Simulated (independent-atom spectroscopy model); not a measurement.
Simulated ion backscattering from a thin film (Rutherford cross sections with L'Ecuyer screening, mean atomic weights, no energy loss or resonances); ideal resolution, and atoms about as light as the ion give no peak. Conditions: 2 MeV ⁷Li ions, scattering angle 170°.

Q: Which composition gives this spectrum?

```
energy (keV)  relative intensity
         309                 4.1
        1154                12.3
        1678               100.0
```

In this model the signal per atom, relative to the largest, is 0.0102 for the peak at 309, 0.123 for the peak at 1154, 1.00 for the peak at 1678.

A. Tb₂V₂O₃
B. Tb₂VO₃
C. TbVO₄
D. TbVO₃

A: C. Assignments: 309 O, 1154 V, 1678 Tb. Intensity over signal per atom gives O 4.1/0.0102 ≈ 400, V 12.3/0.123 ≈ 100, Tb 100.0/1.00 ≈ 100, in the ratio 4 : 1 : 1.
